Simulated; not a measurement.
Input file for the program:

Input:
```yaml
crystal:
  lattice:
    - [4.1175893291, 0.0, 0.0]
    - [0.0, 4.1175893291, 0.0]
    - [0.0, 0.0, 4.1175893291]
  atoms:
    - { symbol: Ag, position: [0.5, 0.5, 0.5] }
    - { symbol: Au, position: [0.5, 0.0, 0.0] }
    - { symbol: Au, position: [0.0, 0.5, 0.0] }
    - { symbol: Au, position: [0.0, 0.0, 0.5] }
kpoints:
  mp_grid: { grid: [10, 10, 10] }
hamiltonian:
  xc: r2scan
  pseudopotentials: { kind: paw }
scf:
  occupations: { method: gaussian, width: 0.1 }
relax:
  f_tol: 0.01
  max_steps: 60
  cell: { stress_tol: 0.015 }
output: { eigenvalues: true }
```

Output (shortened):

```
Pseudopotential: Ag, paw, valence charge 19
Pseudopotential: Au, paw, valence charge 19
Functional definition: r2SCAN
Crystal: 4 atoms, lattice volume = 69.812 Å³
Basis set: ecut = 500 eV, 1791 PW (Γ), exchange–correlation on 128×128×128 points (64 copies of the dense FFT grid, shifted against one another)
Bands: 46, of which v1, the nominal top of the filled ones, is band 38 counted from 1 (37 counted from 0)
Symmetry: 48 space group operations
Space group: Pm-3m (ITA 221), of the structure as read, at distance tolerance 4.1e-5 Å
k-points: 56 of 1000
SCF iter   1: F=—  HF=-47094.726825 eV  |F-HF|=—  |Δ(HF+E_count)|=         —  Δρ=1.43e-2  dr2=1.49e-1  dr2_τ=1.24e-2  ethr=1.77e-3  ⟨swp⟩=6.0  Hψ=8529  notcnv=0  defer=49
preconditioner: auto → Kerker (q_TF=auto, 2.767 Å⁻¹)
SCF iter   2: F=—  HF=-47094.698557 eV  |F-HF|=—  |Δ(HF+E_count)|=   2.83e-2  Δρ=5.94e-3  dr2=2.31e-2  dr2_τ=3.91e-3  ethr=1.96e-4  ⟨swp⟩=2.3  Hψ=3931  notcnv=0  defer=71
SCF iter   3: F=—  HF=-47094.699616 eV  |F-HF|=—  |Δ(HF+E_count)|=   1.06e-3  Δρ=2.18e-3  dr2=2.66e-3  dr2_τ=1.32e-4  ethr=3.03e-5  ⟨swp⟩=2.1  Hψ=3408  notcnv=0  defer=71
SCF iter   4: F=—  HF=-47094.700414 eV  |F-HF|=—  |Δ(HF+E_count)|=   7.99e-4  Δρ=6.05e-4  dr2=1.75e-4  dr2_τ=1.33e-5  ethr=3.50e-6  ⟨swp⟩=2.0  Hψ=4540  notcnv=0  defer=71
SCF iter   5: F=—  HF=-47094.700494 eV  |F-HF|=—  |Δ(HF+E_count)|=   7.96e-5  Δρ=2.41e-4  dr2=3.61e-5  dr2_τ=2.22e-6  ethr=2.30e-7  ⟨swp⟩=2.0  Hψ=4384  notcnv=0  defer=71
SCF iter   6: F=—  HF=-47094.700479 eV  |F-HF|=—  |Δ(HF+E_count)|=   1.50e-5  Δρ=1.02e-4  dr2=8.47e-6  dr2_τ=4.64e-7  ethr=4.74e-8  ⟨swp⟩=2.0  Hψ=3770  notcnv=0  defer=71
SCF iter   7: F=—  HF=-47094.700480 eV  |F-HF|=—  |Δ(HF+E_count)|=   6.59e-7  Δρ=2.28e-5  dr2=4.18e-7  dr2_τ=2.91e-8  ethr=1.11e-8  ⟨swp⟩=2.0  Hψ=3647  notcnv=0  defer=71
SCF iter   8: F=-47094.700480 eV  HF=-47094.700480 eV  |F-HF|=2.07e-8  |Δ(HF+E_count)|=   1.06e-7  Δρ=9.67e-6  dr2=7.35e-8  dr2_τ=2.00e-9  ethr=1.32e-10  ⟨swp⟩=9.2  Hψ=10519  notcnv=0
SCF 1 converged in 8 iterations: F = -47094.700480 eV  dr2 = 7.35e-8
relax step   1: F+E_penalty+E_count = -47094.70047981 eV  Δ(F+E_penalty+E_count) = +0.000e0 eV  max|allowed force component| = 0.0 eV/Å  Δτ_max = 0.0000 Å  P = -0.100 GPa  Ω = 69.812 Å³  (8 SCF iters, dr2 threshold 1.00e-7 eV, accepted)
Crystal: 4 atoms, lattice volume = 69.664 Å³
iter 1 solved again at ethr=1.01e-7 eV; its pass at ethr=3.10e-3 eV (dr2=7.66e-5 eV) is discarded
SCF iter   1: F=—  HF=-47094.699903 eV  |F-HF|=—  |Δ(HF+E_count)|=         —  Δρ=3.19e-4  dr2=9.51e-5  dr2_τ=5.03e-4  ethr=1.01e-7  ⟨swp⟩=2.1  Hψ=10132  notcnv=0
preconditioner: auto → Kerker (q_TF=auto, 2.768 Å⁻¹)
SCF iter   2: F=—  HF=-47094.700512 eV  |F-HF|=—  |Δ(HF+E_count)|=   6.09e-4  Δρ=9.44e-5  dr2=6.31e-6  dr2_τ=3.61e-6  ethr=1.01e-7  ⟨swp⟩=2.0  Hψ=4183  notcnv=0
SCF iter   3: F=—  HF=-47094.700511 eV  |F-HF|=—  |Δ(HF+E_count)|=   9.40e-7  Δρ=5.18e-5  dr2=2.36e-6  dr2_τ=1.23e-7  ethr=8.30e-9  ⟨swp⟩=2.1  Hψ=4440  notcnv=0
SCF iter   4: F=—  HF=-47094.700511 eV  |F-HF|=—  |Δ(HF+E_count)|=   5.69e-8  Δρ=1.79e-5  dr2=5.62e-7  dr2_τ=2.06e-8  ethr=3.11e-9  ⟨swp⟩=2.3  Hψ=4663  notcnv=0
SCF iter   5: F=—  HF=-47094.700511 eV  |F-HF|=—  |Δ(HF+E_count)|=   4.04e-8  Δρ=9.05e-6  dr2=8.51e-8  dr2_τ=2.95e-9  ethr=7.40e-10  ⟨swp⟩=2.2  Hψ=3252  notcnv=0
SCF iter   6: F=-47094.700511 eV  HF=-47094.700511 eV  |F-HF|=8.73e-10  |Δ(HF+E_count)|=   1.06e-8  Δρ=2.06e-6  dr2=4.37e-9  dr2_τ=1.65e-10  ethr=3.32e-11  ⟨swp⟩=4.1  Hψ=8364  notcnv=0
SCF 2 converged in 6 iterations: F = -47094.700511 eV  dr2 = 4.37e-9
relax step   2: F+E_penalty+E_count = -47094.70051099 eV  Δ(F+E_penalty+E_count) = -3.117e-5 eV  max|allowed force component| = 0.0 eV/Å  Δτ_max = 0.0000 Å  P = +0.201 GPa  Ω = 69.664 Å³  energy of the carried Pulay correction = +7.728e-5 eV  (6 SCF iters, …
Crystal: 4 atoms, lattice volume = 69.763 Å³
iter 1 solved again at ethr=4.23e-8 eV; its pass at ethr=3.10e-3 eV (dr2=3.21e-5 eV) is discarded
SCF iter   1: F=—  HF=-47094.700254 eV  |F-HF|=—  |Δ(HF+E_count)|=         —  Δρ=2.07e-4  dr2=4.06e-5  dr2_τ=2.25e-4  ethr=4.23e-8  ⟨swp⟩=2.1  Hψ=10133  notcnv=0
preconditioner: auto → Kerker (q_TF=auto, 2.768 Å⁻¹)
SCF iter   2: F=—  HF=-47094.700533 eV  |F-HF|=—  |Δ(HF+E_count)|=   2.78e-4  Δρ=6.43e-5  dr2=2.92e-6  dr2_τ=1.59e-6  ethr=4.23e-8  ⟨swp⟩=2.0  Hψ=4218  notcnv=0
SCF iter   3: F=—  HF=-47094.700521 eV  |F-HF|=—  |Δ(HF+E_count)|=   1.15e-5  Δρ=3.48e-5  dr2=1.08e-6  dr2_τ=5.68e-8  ethr=3.84e-9  ⟨swp⟩=2.1  Hψ=4337  notcnv=0
SCF iter   4: F=—  HF=-47094.700521 eV  |F-HF|=—  |Δ(HF+E_count)|=   1.34e-8  Δρ=1.07e-5  dr2=2.18e-7  dr2_τ=9.32e-9  ethr=1.42e-9  ⟨swp⟩=2.6  Hψ=4589  notcnv=0
SCF iter   5: F=—  HF=-47094.700521 eV  |F-HF|=—  |Δ(HF+E_count)|=   1.72e-8  Δρ=6.28e-6  dr2=3.74e-8  dr2_τ=1.53e-9  ethr=2.87e-10  ⟨swp⟩=2.3  Hψ=3252  notcnv=0
SCF iter   6: F=—  HF=-47094.700521 eV  |F-HF|=—  |Δ(HF+E_count)|=   4.81e-9  Δρ=1.32e-6  dr2=1.70e-9  dr2_τ=7.03e-11  ethr=4.93e-11  ⟨swp⟩=2.1  Hψ=3725  notcnv=0
SCF iter   7: F=—  HF=-47094.700521 eV  |F-HF|=—  |Δ(HF+E_count)|=  4.07e-10  Δρ=5.60e-7  dr2=2.57e-10  dr2_τ=1.62e-11  ethr=2.24e-12  ⟨swp⟩=2.0  Hψ=4231  notcnv=0
SCF iter   8: F=—  HF=-47094.700521 eV  |F-HF|=—  |Δ(HF+E_count)|=  4.37e-11  Δρ=2.14e-7  dr2=3.43e-11  dr2_τ=1.30e-12  ethr=1.00e-12  ⟨swp⟩=1.0  Hψ=2577  notcnv=0
SCF iter   9: F=-47094.700521 eV  HF=-47094.700521 eV  |F-HF|=7.28e-12  |Δ(HF+E_count)|=  1.46e-11  Δρ=3.80e-8  dr2=9.14e-13  dr2_τ=3.60e-14  ethr=1.00e-12  ⟨swp⟩=4.0  Hψ=10877  notcnv=0
SCF 3 converged in 9 iterations: F = -47094.700521 eV  dr2 = 9.14e-13
relax step   3: F+E_penalty+E_count = -47094.70052105 eV  Δ(F+E_penalty+E_count) = -4.124e-5 eV  max|allowed force component| = 0.0 eV/Å  Δτ_max = 0.0000 Å  P =  0.000 GPa  Ω = 69.763 Å³  energy of the carried Pulay correction = +2.578e-5 eV  (9 SCF iters, accepted)
Crystal: 4 atoms, lattice volume = 69.763 Å³
iter 1 solved again at ethr=4.86e-9 eV; its pass at ethr=3.10e-3 eV (dr2=3.69e-6 eV) is discarded
SCF iter   1: F=—  HF=-47094.700475 eV  |F-HF|=—  |Δ(HF+E_count)|=         —  Δρ=3.39e-6  dr2=9.82e-10  dr2_τ=8.49e-9  ethr=4.86e-9  ⟨swp⟩=4.0  Hψ=16995  notcnv=0
preconditioner: auto → Kerker (q_TF=auto, 2.768 Å⁻¹)
SCF iter   2: F=—  HF=-47094.700476 eV  |F-HF|=—  |Δ(HF+E_count)|=   5.54e-7  Δρ=1.81e-6  dr2=2.71e-10  dr2_τ=3.73e-10  ethr=1.29e-12  ⟨swp⟩=2.7  Hψ=5056  notcnv=0
SCF iter   3: F=—  HF=-47094.700476 eV  |F-HF|=—  |Δ(HF+E_count)|=  5.82e-10  Δρ=2.11e-7  dr2=1.36e-11  dr2_τ=8.42e-12  ethr=1.00e-12  ⟨swp⟩=2.6  Hψ=4693  notcnv=0
SCF iter   4: F=-47094.700476 eV  HF=-47094.700476 eV  |F-HF|=7.28e-12  |Δ(HF+E_count)|=  2.91e-11  Δρ=4.24e-8  dr2=5.05e-13  dr2_τ=4.49e-13  ethr=1.00e-12  ⟨swp⟩=6.8  Hψ=11082  notcnv=0
SCF 4 converged in 4 iterations: F = -47094.700476 eV  dr2 = 5.05e-13
relax step   4: F+E_penalty+E_count = -47094.70047598 eV  Δ(F+E_penalty+E_count) = +4.508e-5 eV  max|allowed force component| = 0.0 eV/Å  Δτ_max = 0.0000 Å  P = -0.001 GPa  Ω = 69.763 Å³  stress off target by 5.10e-4 GPa  SCF on the basis re-selected at this …
basis re-selected at this cell: Δ(F+E_penalty+E_count) = +4.508e-5 eV, ΔP =  0.000 GPa vs the last step
the relaxation is at rest under the 48 symmetry operations that the run kept from its start: a minimum is not shown …
SCF converged after 4 iterations
Stability not checked: this state was not tested for a lower state beside it, because too few of the mixer's solves of this state at the end of the SCF gave a …
Free energy (F): -47094.700476 eV
Harris-Foulkes:  -47094.700476 eV  (|F-HF|=7.28e-12)
Internal energy: -47094.694471 eV  (E = F + TS)
E sigma→0 (E₀):  -47094.697473 eV
Entropy (-TS):   -0.006005 eV (-1.501 meV/atom)
Fermi energy:    19.048362 eV
--- Per-component energies (eV) ---
  E_band       = -971.457296
  E_kinetic    = 2343.991044
  E_local      = -7467.765096  (includes V_loc(G=0)·N_el)
  E_nonlocal   = 308.979426
  E_hartree    = 3249.104885
  E_xc         = -832.550293
  E_vxc        = -1182.851632  (∫ρ·V_xc dr)
  E_paw        = -33116.324598  (= ΣΔE_a)
  E_vpaw       = -1553.733524  (= ΣTr[D̂ρ^β])
  E_aug_tail   = 0.002273  (compensation charges beyond the density's cutoff)
  E_vtau       = 81.710418  (kinetic-family band-sum trace: ∫τ·v_τ [+ j·A + Jᵃ·Aᵃ] dr)
  E_ewald      = -11579.093829
  E_core_change = -1.038282  (= ΣΔE_core)
  E_smearing   = -0.006005  (= −TS)
  E_closure    = 0.000000  (closes the sum)
  Σ components = -47094.700476   (vs F -47094.700476, Δ=0.00e0)
  [band-id]    e_kinetic+e_local+e_nonlocal+2·e_hartree+e_vxc+e_vpaw+e_augmentation_tail+e_vtau = -971.457322   (vs E_band -971.457296, Δ=-2.61e-5)
--- Forces (eV/Å), atoms counted from 1 ---
  atom   1  Ag     0.00000000     0.00000000     0.00000000
  atom   2  Au     0.00000000     0.00000000     0.00000000
  atom   3  Au     0.00000000     0.00000000     0.00000000
  atom   4  Au     0.00000000     0.00000000     0.00000000
  max |Σ_I F_I| component: 0.0 eV/Å
--- Stress (GPa, compression-positive) ---
       -0.000510       0.000000       0.000000
        0.000000      -0.000510       0.000000
        0.000000       0.000000      -0.000510
  P = ⅓ Tr σ = -0.0005 GPa (-0.005 kbar)
--- Band table (eV; the first three rows and the last of 56) ---
  k-point 0: bands = ["-88.5050", "-88.4934", "-88.4934", "-75.3300", "-39.4441", "-39.4441", "-39.4441", "-39.3533", "-39.3533", "-39.3533", "-39.2989", "-39.2989", "-39.2989", "-37.9578", "-37.9578", "-37.9578", "9.7022", "12.1222", "12.1267", "12.1267", …
  k-point 1: bands = ["-88.5047", "-88.4937", "-88.4934", "-75.3300", "-39.4420", "-39.4420", "-39.4406", "-39.3538", "-39.3538", "-39.3534", "-39.3024", "-39.3003", "-39.3003", "-37.9581", "-37.9579", "-37.9579", "9.8175", "12.1690", "12.1917", "12.2011", …
  k-point 2: bands = ["-88.5040", "-88.4944", "-88.4934", "-75.3300", "-39.4363", "-39.4363", "-39.4303", "-39.3555", "-39.3555", "-39.3537", "-39.3127", "-39.3042", "-39.3042", "-37.9590", "-37.9583", "-37.9583", "10.1555", "12.2851", "12.3861", "12.4121", …
  k-point 55: bands = ["-88.4973", "-88.4973", "-88.4973", "-75.3299", "-39.4893", "-39.4277", "-39.4277", "-39.4277", "-39.3082", "-39.3082", "-39.3031", "-39.3031", "-39.3031", "-37.9574", "-37.9574", "-37.9574", "11.8361", "11.8361", "11.8361", "12.2442", …
--- Relaxed structure (3 steps of the walk, 2 accepted, 1 SCFs on fresh bases) ---
  F+E_penalty+E_count = -47094.70047598 eV   max|allowed force component| = 0.0 eV/Å   (the final SCF, on the basis selected at the relaxed cell)
  cell:  # Å, volume = 69.7625 Å³
    - [4.116619240859998, 0.0, 0.0]
    - [0.0, 4.116619240859998, 0.0]
    - [0.0, 0.0, 4.116619240859998]
  atoms:
    - { symbol: Ag, position: [0.49999999999999994, 0.49999999999999994, 0.49999999999999994] }
    - { symbol: Au, position: [0.49999999999999994, -1.1071204836567945e-47, -2.6587508800763547e-48] }
    - { symbol: Au, position: [-4.0767513494504096e-47, 0.49999999999999994, -2.6587508800763547e-48] }
    - { symbol: Au, position: [-4.2540014081221675e-47, 1.019880220404289e-47, 0.49999999999999994] }
```

Cost: very roughly 80 core-seconds on shared cores.

The workflow started from a Materials Project entry (that database holds measured and hypothetical structures alike); the Crystallography Open Database copy checked does not list it. With Ag and Au taken as one species the cell has the higher symmetry Fm-3m, so it may be an ordered model of a mixed-site phase. Its standing as an ambient phase is unchecked. Symmetry was held in the r²SCAN relaxation; whether a distortion lowers the energy is not shown. The run is not spin-polarised. Spin–orbit coupling is left out wherever it is not named.

Potentials: the later of the program's two PAW sets.

The program is a plane-wave DFT code.
